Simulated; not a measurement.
Question: Monolayer Sc₂CS₂ (M2XT2 MXene (fcc sites)-type, P-3m1 in the vacuum cell, 5 atoms) is relaxed with the unnamed program at the r²SCAN+D4 level (PAW). What in-plane lattice and thickness result?

Answer: a = 3.518 Å; 5.51 Å between the outermost nuclei.

Electronic character: metallic. Work function: 7.12 eV.

The layer was typed in or built on a layer type; whether it exists free-standing was not checked. Symmetry was held in the r²SCAN+D4 relaxation; whether a distortion lowers the energy is not shown. The run is not spin-polarised.

Potentials: the later of the program's two PAW sets.
